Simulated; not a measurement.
Telling polymorphs of Li₂CuPO₄ apart by ⁶³Cu

All values are calculated (DFT, r2SCAN, plane waves and PAW, scalar-relativistic, 500 eV cutoff), not measured. Q(⁶³Cu) = -220.0 mb, I = 3/2. The cells come from the Materials Project (computed, not necessarily observed phases), with the atoms as given. Calculated pressures reach 5 GPa in size and forces 0.5 eV/Å in them. Spin–orbit coupling is left out.

Problem. Rank the structures by their largest ⁶³Cu |C_Q|, smallest first.
A.
Li2CuPO4
Space group Pc (No. 7); a = 5.0573, b = 5.4177, c = 7.9821 Å, β = 129.31°.

| site | Wyckoff | site symmetry | x | y | z |
| --- | --- | --- | --- | --- | --- |
| Li1 | 2a | 1 | 0.7532 | 0.6714 | 0.2530 |
| Li2 | 2a | 1 | 0.5013 | 0.8480 | 0.5001 |
| Cu | 2a | 1 | 0.2537 | 0.3440 | 0.2448 |
| P | 2a | 1 | 0.0047 | 0.8295 | 0.0001 |
| O9 | 2a | 1 | 0.0995 | 0.7034 | 0.2086 |
| O11 | 2a | 1 | 0.7082 | 0.3143 | 0.2925 |
| O13 | 2a | 1 | 0.8863 | 0.0988 | 0.9899 |
| O14 | 2a | 1 | 0.3219 | 0.1699 | 0.5097 |
B.
Li2CuPO4
Space group Pmn2_1 (No. 31); a = 6.2334, b = 5.3086, c = 5.0735 Å.

```csv
site,Wyckoff,site symmetry,x,y,z
Li,4b,1,0.2503,0.3245,0.9986
Cu,2a,m..,0.5000,0.1905,0.4984
P,2a,m..,0.0000,0.1777,0.5027
O9,4b,1,0.2979,0.6834,0.8899
O11,2a,m..,0.5000,0.8038,0.3078
O12,2a,m..,0.0000,0.8967,0.4142
```

Solution. A (18.9 MHz), B (24.6 MHz).

Timing: of two timed runs behind this (inputs of 16 atoms), the shorter needed 38 s of wall time and the longer 76 s, on one thread of AMD EPYC 9R45 (Zen 5) or Intel Xeon Platinum 8375C (Ice Lake). Launch command: `dft run input.yaml --threads 1 --pin off --max-ram 2560MiB --backend cpu --events-out ev --progress --plain --runs-dir out`. The hosts were shared, and the program was a development build.
